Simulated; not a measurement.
One crystal and one scan (energy against volume) at two levels, PBE (plane waves to 420 eV, PAW, scalar-relativistic) and PBEsol (plane waves to 420 eV, PAW, scalar-relativistic), each from its own relaxed cell, both on an 8×8×9 k-mesh.

The crystal is the antiperovskite superconductor SrPt₃P (space group P4/nmm); the cell is scaled evenly about its relaxed volume V₀.

Energies are smeared free energies. Spin-orbit coupling is left out, though Pt is heavy. SrPt3P is run without spin polarisation. SrPt3P was relaxed with its symmetry unable to fall. With the shape held, the modulus is that of even scaling; a crystal free to change shape is softer.

```json
[
 {"quantity": "Lattice constant a (Å)", "run 1": "5.777", "run 2": "5.879"},
 {"quantity": "Lattice constant c (Å)", "run 1": "5.395", "run 2": "5.446"},
 {"quantity": "Relaxed volume (Å³/atom)", "run 1": "18.01", "run 2": "18.82"},
 {"quantity": "Bulk modulus at fixed cell shape B₀ (third-order Birch-Murnaghan fit) (GPa)", "run 1": "150.6", "run 2": "128.4"},
 {"quantity": "Pressure derivative B₀′ (fit)", "run 1": "5.3", "run 2": "5.5"}
]
```

**Question.** Which run is which level?

**Answer.** Run 2 is PBE, run 1 is PBEsol. PBE gives the higher value for: lattice constant a; lattice constant c; relaxed volume. PBE gives the lower value for: bulk modulus at fixed cell shape B₀. Neither level is exact: the differences show how much the result hangs on the functional.

(A scan under strain: stresses follow from slopes of the energy per volume, elastic moduli from its curvatures.)
